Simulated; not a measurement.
A run. Input:

Input:
```yaml
crystal:
  lattice:
    - [-1.9674819867, 1.9674819867, 12.0561978311]
    - [1.9674819867, -1.9674819867, 12.0561978311]
    - [1.9674819867, 1.9674819867, -12.0561978311]
  atoms:
    - { symbol: Ti, position: [0.6720362006, 0.1720362006, 0.5] }
    - { symbol: Ti, position: [0.9220362006, 0.9220362006, 0.0] }
    - { symbol: Ti, position: [0.0779637994, 0.0779637994, 0.0] }
    - { symbol: Ti, position: [0.8279637994, 0.3279637994, 0.5] }
    - { symbol: Al, position: [0.4135445863, 0.4135445863, 0.0] }
    - { symbol: Al, position: [0.1635445863, 0.6635445863, 0.5] }
    - { symbol: Al, position: [0.3364554137, 0.8364554137, 0.5] }
    - { symbol: Al, position: [0.5864554137, 0.5864554137, 0.0] }
    - { symbol: Al, position: [0.2500983903, 0.2500983903, 0.0] }
    - { symbol: Al, position: [0.0000983903, 0.5000983903, 0.5] }
    - { symbol: Al, position: [0.4999016097, 0.9999016097, 0.5] }
    - { symbol: Al, position: [0.7499016097, 0.7499016097, 0.0] }
kpoints:
  mp_grid: { grid: [15, 15, 15] }
basis: { xc_grid: 2 }
hamiltonian:
  xc: pbesol
  pseudopotentials: { kind: paw }
scf:
  occupations: { method: gaussian, width: 0.1 }
relax:
  f_tol: 0.002
  max_steps: 60
  cell: { stress_tol: 0.015 }
output: { eigenvalues: true }
```

Output (shortened):

```
basis.fft_grid_basis auto: the FFT boxes are laid along the combinations [[1, 0, 1], [0, 1, 1], [0, 0, 1]] of the cell's own vectors, 3.935, 3.935 and 12.373 Å …
Pseudopotential: Ti, paw, valence charge 12
Pseudopotential: Al, paw, valence charge 3
Functional definition: PBEsol
Crystal: 12 atoms, lattice volume = 186.677 Å³
Basis set: ecut = 420 eV, 3701 PW (Γ), FFT grids on a1+a3, a2+a3, a3, exchange–correlation on 54×54×180 points (8 copies of the dense FFT grid, shifted against one another)
Bands: 48, of which v1, the nominal top of the filled ones, is band 36 counted from 1 (35 counted from 0)
Symmetry: 16 space group operations
Space group: I41/amd (ITA 141), of the structure as read, at distance tolerance 5.7e-5 Å
k-points: 288 of 3375
SCF 1 converged in 6 iterations: F = -14097.246226 eV  dr2 = 4.47e-8
relax step   1: F+E_penalty+E_count = -14097.24622593 eV  Δ(F+E_penalty+E_count) = +0.000e0 eV  max|allowed force component| = 3.252e-3 eV/Å  Δτ_max = 0.0000 Å  P = -0.006 GPa  Ω = 186.677 Å³  (6 SCF iters, dr2 threshold 1.00e-7 eV, accepted)
Crystal: 12 atoms, lattice volume = 186.656 Å³
SCF 2 converged in 6 iterations: F = -14097.246235 eV  dr2 = 2.50e-11
relax step   2: F+E_penalty+E_count = -14097.24623511 eV  Δ(F+E_penalty+E_count) = -9.184e-6 eV  max|allowed force component| = 3.282e-3 eV/Å  Δτ_max = 0.0005 Å  P = +0.008 GPa  Ω = 186.656 Å³  energy of the carried Pulay correction = +6.311e-6 eV  (6 SCF …
Crystal: 12 atoms, lattice volume = 186.671 Å³
SCF 3 converged in 6 iterations: F = -14097.246235 eV  dr2 = 7.04e-12
relax step   3: F+E_penalty+E_count = -14097.24623450 eV  Δ(F+E_penalty+E_count) = +6.090e-7 eV  max|allowed force component| = 2.618e-4 eV/Å  Δτ_max = 0.0003 Å  P = -0.001 GPa  Ω = 186.671 Å³  energy of the carried Pulay correction = +1.860e-6 eV  (6 SCF …
Crystal: 12 atoms, lattice volume = 186.671 Å³
SCF 4 converged in 10 iterations: F = -14097.246233 eV  dr2 = 1.65e-16
relax step   4: F+E_penalty+E_count = -14097.24623288 eV  Δ(F+E_penalty+E_count) = +1.623e-6 eV  max|allowed force component| = 2.626e-4 eV/Å  Δτ_max = 0.0000 Å  P = -0.001 GPa  Ω = 186.671 Å³  stress off target by 1.05e-3 GPa  SCF on the basis re-selected at …
SCF converged after 10 iterations
Stability not checked: this state was not tested for a lower state beside it, because too few of the mixer's solves of this state at the end of the SCF gave a …
Free energy (F): -14097.246233 eV
Harris-Foulkes:  -14097.246233 eV  (|F-HF|=5.46e-12)
Internal energy: -14097.224497 eV  (E = F + TS)
E sigma→0 (E₀):  -14097.235365 eV
Entropy (-TS):   -0.021736 eV (-1.811 meV/atom)
Fermi energy:    10.530939 eV
--- Per-component energies (eV) ---
  E_band       = -622.700234
  E_kinetic    = 1285.190884
  E_local      = -4636.832687  (includes V_loc(G=0)·N_el)
  E_nonlocal   = 125.182845
  E_hartree    = 2023.152814
  E_xc         = -707.868356
  E_vxc        = -726.847422  (∫ρ·V_xc dr)
  E_paw        = -7731.816679  (= ΣΔE_a)
  E_vpaw       = -715.699931  (= ΣTr[D̂ρ^β])
  E_aug_tail   = 0.000446  (compensation charges beyond the density's cutoff)
  E_ewald      = -4454.944415
  E_core_change = 0.710649  (= ΣΔE_core)
  E_smearing   = -0.021736  (= −TS)
  E_closure    =  0.000000  (closes the sum)
  Σ components = -14097.246233   (vs F -14097.246233, Δ=0.00e0)
--- Forces (eV/Å), atoms counted from 1 ---
  atom   1  Ti     0.00000000     0.00000000     0.00026265
  atom   2  Ti     0.00000000     0.00000000     0.00026265
  atom   3  Ti     0.00000000     0.00000000    -0.00026265
  atom   4  Ti     0.00000000     0.00000000    -0.00026265
  atom   5  Al     0.00000000     0.00000000    -0.00000413
  atom   6  Al     0.00000000     0.00000000    -0.00000413
  atom   7  Al     0.00000000     0.00000000     0.00000413
  atom   8  Al     0.00000000     0.00000000     0.00000413
  atom   9  Al     0.00000000     0.00000000     0.00017569
  atom  10  Al     0.00000000     0.00000000     0.00017569
  atom  11  Al     0.00000000     0.00000000    -0.00017569
  atom  12  Al     0.00000000     0.00000000    -0.00017569
  max |Σ_I F_I| component: 1.08e-18 eV/Å
--- Stress (GPa, compression-positive) ---
       -0.000388       0.000000       0.000000
        0.000000      -0.000388       0.000000
        0.000000       0.000000      -0.001051
  P = ⅓ Tr σ = -0.0006 GPa (-0.006 kbar)
--- Band table (eV; the first three rows and the last of 288) ---
  k-point 0: bands = ["-45.9512", "-45.9503", "-45.9228", "-45.9219", "-22.4046", "-22.4046", "-22.3879", "-22.3733", "-22.3733", "-22.3698", "-22.3681", "-22.3681", "-22.2696", "-22.2696", "-22.2466", "-22.2280", "0.3645", "1.0274", "1.9665", "4.4170", …
  k-point 1: bands = ["-45.9509", "-45.9500", "-45.9230", "-45.9221", "-22.4052", "-22.4052", "-22.3881", "-22.3745", "-22.3744", "-22.3705", "-22.3699", "-22.3696", "-22.2695", "-22.2691", "-22.2459", "-22.2277", "0.4525", "1.1085", "2.0533", "4.4740", …
  k-point 2: bands = ["-45.9497", "-45.9488", "-45.9237", "-45.9229", "-22.4068", "-22.4068", "-22.3890", "-22.3778", "-22.3776", "-22.3744", "-22.3735", "-22.3727", "-22.2689", "-22.2673", "-22.2442", "-22.2270", "0.7136", "1.3501", "2.3089", "4.6404", …
  k-point 287: bands = ["-45.9508", "-45.9505", "-45.9226", "-45.9223", "-22.4056", "-22.4042", "-22.3800", "-22.3795", "-22.3741", "-22.3735", "-22.3697", "-22.3681", "-22.2696", "-22.2694", "-22.2366", "-22.2363", "0.6439", "0.6439", "2.8967", "2.8997", …
--- Relaxed structure (3 steps of the walk, 3 accepted, 1 SCFs on fresh bases) ---
  F+E_penalty+E_count = -14097.24623288 eV   max|allowed force component| = 2.626e-4 eV/Å   (the final SCF, on the basis selected at the relaxed cell)
  cell:  # Å, volume = 186.6712 Å³
    - [-1.967576560026264, 1.967576560026264, 12.05463231555432]
    - [1.967576560026264, -1.967576560026264, 12.05463231555432]
    - [1.967576560026264, 1.967576560026264, -12.05463231555432]
  atoms:
    - { symbol: Ti, position: [0.672027442820424, 0.172027442820424, 0.5] }
    - { symbol: Ti, position: [0.922027442820424, 0.922027442820424, 0.0] }
    - { symbol: Ti, position: [0.07797255717957606, 0.07797255717957606, 0.0] }
    - { symbol: Ti, position: [0.8279725571795761, 0.3279725571795761, 0.5] }
    - { symbol: Al, position: [0.41353163683848876, 0.41353163683848876, 0.0] }
    - { symbol: Al, position: [0.16353163683848868, 0.6635316368384887, 0.49999999999999994] }
    - { symbol: Al, position: [0.3364683631615114, 0.8364683631615114, 0.5] }
    - { symbol: Al, position: [0.5864683631615114, 0.5864683631615114, 0.0] }
    - { symbol: Al, position: [0.25010943838683825, 0.25010943838683825, 0.0] }
    - { symbol: Al, position: [0.00010943838683823865, 0.5001094383868382, 0.5] }
    - { symbol: Al, position: [0.49989056161316175, 0.9998905616131617, 0.5] }
    - { symbol: Al, position: [0.7498905616131619, 0.7498905616131619, 0.0] }
```

Cost: about 11 core-minutes (a rough figure) on shared cores.

Space group I4_1/amd. The workflow started from a Materials Project entry (that database holds measured and hypothetical structures alike); the Crystallography Open Database copy checked does not list it. COD files the formula under space group No. 65. With Ti and Al taken as one species the cell is close to face-centred cubic, but slightly stretched along c and with atoms a little off the ideal sites: it is an ordered superstructure of fcc. Whether it is the stable phase at ambient conditions was not checked. Symmetry was held in the PBEsol relaxation; whether a distortion lowers the energy is not shown. The run is not spin-polarised.

Potentials: the later of the program's two PAW sets.

The program is a plane-wave DFT code.
